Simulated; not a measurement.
## Profile along the Al–Al line in Al (space group P6_3/mmc)

Al (space group P6_3/mmc)

```cif
data_Al4
_chemical_formula_sum 'Al4'
_space_group_name_H-M_alt 'P63/mmc'
_space_group_IT_number 194
_space_group_name_Hall '-P 6c 2c'
_cell_length_a 2.80615
_cell_length_b 2.80615
_cell_length_c 9.30467
_cell_angle_alpha 90.000
_cell_angle_beta 90.000
_cell_angle_gamma 120.000
loop_
_atom_site_label
_atom_site_type_symbol
_atom_site_symmetry_multiplicity
_atom_site_Wyckoff_symbol
_atom_site_fract_x
_atom_site_fract_y
_atom_site_fract_z
_atom_site_occupancy
Al1 Al 2 a 0.00000 0.00000 0.00000 1
Al2 Al 2 c 0.33333 0.66667 0.25000 1
```

Fields along a shortest Al–Al line of a (0001) plane (2.81 Å), from Al to Al, interpolated on the slice's grid (step about 0.2 Å). All values below come from LDA (plane waves to 420 eV, PAW, scalar-relativistic). k mesh 19×19×5. Inside the PAW spheres the values are not all-electron values, and peaks at nuclei hang on which shells count as valence. Al was relaxed with its symmetry unable to fall. This structure of Al comes from the Materials Project and wasn't matched to a measured cell, so whether it has been observed is unchecked; the measured ambient cells at hand have space group No. 225.

```json
[
 {"distance from Al (Å)": "0.00", "valence electron density (e/Å³)": "0.06", "electron localisation function": "x"},
 {"distance from Al (Å)": "0.28", "valence electron density (e/Å³)": "0.07", "electron localisation function": "x"},
 {"distance from Al (Å)": "0.56", "valence electron density (e/Å³)": "0.13", "electron localisation function": "0.07"},
 {"distance from Al (Å)": "0.84", "valence electron density (e/Å³)": "0.21", "electron localisation function": "0.52"},
 {"distance from Al (Å)": "1.12", "valence electron density (e/Å³)": "0.22", "electron localisation function": "0.64"},
 {"distance from Al (Å)": "1.41", "valence electron density (e/Å³)": "0.21", "electron localisation function": "0.63"},
 {"distance from Al (Å)": "1.69", "valence electron density (e/Å³)": "0.22", "electron localisation function": "0.64"},
 {"distance from Al (Å)": "1.97", "valence electron density (e/Å³)": "0.21", "electron localisation function": "0.52"},
 {"distance from Al (Å)": "2.25", "valence electron density (e/Å³)": "0.13", "electron localisation function": "0.07"},
 {"distance from Al (Å)": "2.53", "valence electron density (e/Å³)": "0.07", "electron localisation function": "x"},
 {"distance from Al (Å)": "2.81", "valence electron density (e/Å³)": "0.06", "electron localisation function": "x"}
]
```

x: too close to a nucleus for the ELF to mean much.

Density on the Al–Al line (2.81 Å) at its midpoint: 0.21 e/Å³. ELF at that point: 0.63. ELF maximum in the middle third of the Al–Al line: 0.64, 1.2 Å from Al.
